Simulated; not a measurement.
TeMo:
```xyz
2
Lattice="3.2951 0.0000 0.0000 0.0000 3.2951 0.0000 0.0000 0.0000 3.2951" Properties=species:S:1:pos:R:3 pbc="T T T"
Mo     0.0000     0.0000     0.0000
Te     1.6476     1.6476     1.6476
```

Relaxed with PBEsol.

Problem. Decompose the optical modes at the zone centre into irreducible representations, and say which are infrared and Raman allowed.

Solution. Point group m-3m: Γ_opt = T1u. Infrared: T1u. Raman: none.

Problem. Assign frequencies (DFPT, plane-wave PAW PBEsol).

Solution. T1u 147 cm⁻¹.

Space group Pm-3m (CsCl type). The start of the workflow was typed in or built on a structure type; neither database checked (COD, Materials Project) lists it. Whether it is the stable phase at ambient conditions was not checked. The PBEsol relaxation kept the symmetry of its start; of distortions, only those at the zone centre were tested. No spin polarisation was allowed. Its formation energy is positive at this level, so the cell may be metastable or incomplete. As this level gives no gap, phonon frequencies hold no LO–TO term and depend on the k-mesh and smearing (Fermi–Dirac, 0.1 eV here). Spin–orbit coupling is left out wherever it is not named.

Potentials: the earlier of the program's two PAW sets. The files were generated under PBE; for other functionals the program regenerates the frozen cores, and for LDA and PBEsol the local potential too.
